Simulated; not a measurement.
Calculated with an electronic-structure code: NaInRe2F6, settings compared

Run with:

```bash
dft run input.yaml --threads 1 --pin off --max-ram 2560MiB --backend cpu --events-out ev --progress --plain --runs-dir out
```

input.yaml:

```yaml
crystal:
  lattice:
    - [0.0, 3.88788177, 3.88788177]
    - [3.88788177, 0.0, 3.88788177]
    - [3.88788177, 3.88788177, 0.0]
  atoms:
    - { symbol: Re, position: [0.25, 0.25, 0.25] }
    - { symbol: Re, position: [0.75, 0.75, 0.75] }
    - { symbol: In, position: [0.0, 0.0, 0.0] }
    - { symbol: Na, position: [0.5, 0.5, 0.5] }
    - { symbol: F, position: [0.771, 0.229, 0.229] }
    - { symbol: F, position: [0.229, 0.771, 0.229] }
    - { symbol: F, position: [0.229, 0.771, 0.771] }
    - { symbol: F, position: [0.771, 0.229, 0.771] }
    - { symbol: F, position: [0.229, 0.229, 0.771] }
    - { symbol: F, position: [0.771, 0.771, 0.229] }
  symmetry: { tolerance: 0.0003 }
kpoints:
  mp_grid: { grid: [4, 4, 4], shift: [0, 0, 0] }
magnetization:
  spin_polarized: false
scf:
  occupations: { method: cold, width: 0.0345 }
hamiltonian:
  pseudopotentials: { kind: paw }
  xc: r2scan
basis:
  ecutwfc: 500
output:
  forces: true
  stress: true
  eigenvalues: true
```

Origin of the cell: a known structure type with other elements, at an estimated volume, so it need not be a known compound.

Output of this run (shortened):

```
Pseudopotentials: kind: paw
Pseudopotential: Re, paw, valence charge 15, recommended cutoff 500 eV (meta_gga), Re.paw
Pseudopotential: In, paw, valence charge 13, recommended cutoff 500 eV (meta_gga), In.paw
Pseudopotential: Na, paw, valence charge 9, recommended cutoff 500 eV (meta_gga), Na.paw
Pseudopotential: F, paw, valence charge 7, recommended cutoff 500 eV (meta_gga), F.paw
Functional definition: r2SCAN
  exchange = r2scan_x(k0 = k0, k1 = k1, a1 = a1)
  correlation = r2scan_c
Crystal: 10 atoms, lattice volume = 117.536 Å³
Basis set: ecut = 500 eV, 2975 PW (Γ), exchange–correlation on 180×180×180 points (64 copies of the dense FFT grid, shifted against one another)
Bands: 57, of which v1, the nominal top of the filled ones, is band 47 counted from 1 (46 counted from 0)
[… 15 lines left out …]
Initial density: superposition of atomic densities (neutral atoms: chi_scale 0, normalization atom), corrected by the library's trained network
Functional: x = r2scan, c = r2scan; τ floored in thin density (d = 2e-4 eV/Å³)
SCF iter   1: F=—  HF=-33699.234752 eV  Δρ=1.69e-2  dr2=1.27e-1  dr2_τ=4.19e-1  defer=1
SCF iter   2: F=—  HF=-33699.508091 eV  S|Δr|=    0.00e0  Δρ=1.60e-2  dr2=9.70e-2  dr2_τ=7.80e-3  defer=17
SCF iter   3: F=—  HF=-33699.557735 eV  S|Δr|=    0.00e0  Δρ=7.75e-3  dr2=2.44e-2  dr2_τ=2.07e-3  defer=17
SCF iter   4: F=—  HF=-33699.577243 eV  S|Δr|=    0.00e0  Δρ=6.12e-3  dr2=2.06e-2  dr2_τ=2.66e-3  defer=17
SCF iter   5: F=—  HF=-33699.579740 eV  S|Δr|=    0.00e0  Δρ=3.86e-3  dr2=5.55e-3  dr2_τ=8.52e-4  defer=17
SCF iter   6: F=—  HF=-33699.587022 eV  S|Δr|=    0.00e0  Δρ=1.55e-3  dr2=1.01e-3  dr2_τ=1.10e-4  defer=17
SCF iter   7: F=—  HF=-33699.583743 eV  S|Δr|=    0.00e0  Δρ=5.20e-3  dr2=8.38e-3  dr2_τ=1.60e-3  defer=17  recentre
SCF iter   8: F=—  HF=-33699.586580 eV  S|Δr|=    0.00e0  Δρ=1.95e-3  dr2=1.24e-3  dr2_τ=2.21e-4  defer=17
SCF iter   9: F=—  HF=-33699.587447 eV  S|Δr|=    0.00e0  Δρ=1.67e-4  dr2=1.05e-5  dr2_τ=1.64e-6  defer=17
SCF iter  10: F=—  HF=-33699.587602 eV  S|Δr|=    0.00e0  Δρ=4.48e-5  dr2=7.66e-7  dr2_τ=1.14e-7  defer=17
SCF iter  11: F=-33699.587603 eV  HF=-33699.587602 eV  S|Δr|=    0.00e0  Δρ=1.09e-5  dr2=4.36e-8  dr2_τ=7.41e-9
SCF 1 converged in 11 iterations: F = -33699.587603 eV  dr2 = 4.36e-8
SCF converged after 11 iterations
Stability not checked: this state was not tested for a lower state beside it, because cold or Methfessel-Paxton smearing, or corrected tetrahedra, fill the levels in a way that the test cannot read (fill_not_monotonic; […]
Free energy (F): -33699.587603 eV
Harris-Foulkes:  -33699.587602 eV  (|F-HF|=1.37e-8)
Internal energy: -33699.586968 eV  (E = F + TS)
E sigma→0 (E₀):  -33699.587391 eV
Entropy (-TS):   -0.000634 eV (-0.063 meV/atom)
Fermi energy:    12.010018 eV
--- Per-component energies (eV) ---
  E_band       = -705.566584
  E_kinetic    = 2725.813237
  E_local      = -7561.141853  (includes V_loc(G=0)·N_el)
  E_nonlocal   = 1060.540584
  E_hartree    = 2793.896575
  E_xc         = -1476.605650
  E_vxc        = -1521.991532  (∫ρ·V_xc dr)
  E_paw        = -23070.720956  (= ΣΔE_a)
  E_vpaw       = -1091.608449  (= ΣTr[D̂ρ^β])
  E_aug_tail   = 0.006577  (compensation charges beyond the density's cutoff)
  E_vtau       = 95.022580  (kinetic-family band-sum trace: ∫τ·v_τ [+ j·A + Jᵃ·Aᵃ] dr)
  E_ewald      = -8171.184670
  E_core_change = -0.190812  (= ΣΔE_core)
  E_smearing   = -0.000634  (= −TS)
  Σ components = -33699.587603   (vs F -33699.587603, Δ=0.00e0)
--- Forces (eV/Å), atoms counted from 1 ---
[… 5 lines left out …]
  atom   6  F      0.000000     9.372887    -0.000000
  atom   7  F     -9.372887     0.000000     0.000000
  atom   8  F     -0.000000    -9.372887     0.000000
  atom   9  F     -0.000000    -0.000000     9.372887
  atom  10  F      0.000000    -0.000000    -9.372887
  max |Σ_I F_I| component: 1.78e-15 eV/Å
--- Stress (GPa, compression-positive) ---
       51.476075      -0.000000      -0.000000
        0.000000      51.476075       0.000000
        0.000000      -0.000000      51.476075
  P = ⅓ Tr σ = 51.4761 GPa (514.761 kbar)
```

The same input was run again with these changes:

1. `basis.ecutwfc` 500 → "25.7 Ry"
2. `basis.ecutwfc` 500 → "300 eV"
3. `basis.ecutwfc` 500 → "350 eV"; `crystal.symmetry` { tolerance: 0.0003 } → { detect: false }; `basis.xc_grid` default → 2
4. `scf.max_iter` default → 3

```tsv
run	end	SCF iterations	P (GPa)	max force component (eV/Å)	moment (μB)	ΔE(σ→0) (meV/atom)
base	converged	11	51.48	9.373	–	0
1	converged	11	51.75	9.404	–	61.14
2	converged	11	52.01	9.471	–	396.24
3	converged	22	51.74	9.403	–	60.37
4	SCF not converged	3	–	–	–	–
```

Energies are compared only where functional, datasets, charge and starting cell are the same.

Not properties of the system: run 1 (too coarse or loose: `basis.ecutwfc` = "25.7 Ry"), run 2 (too coarse or loose: `basis.ecutwfc` = "300 eV"), run 3 (too coarse or loose: `basis.ecutwfc` = "350 eV").

Caveats of the base run: no moments, though an odd count or open d shells may carry them; no spin-orbit coupling, though heavy elements are present; the given cell is far from equilibrium, with atoms too close or a volume far off; the k mesh is coarse if the cell is a metal.

Run 1: the cutoff lies below the datasets' advice.
Run 2: the cutoff lies below the datasets' advice.
Run 3: the cutoff lies below the datasets' advice.

Time of the base run: 5.7 s on 1 thread of Intel(R) Xeon(R) 6975P-C (Granite Rapids), with other jobs on the host, peak memory 0.87 GiB, from the program's own first density.
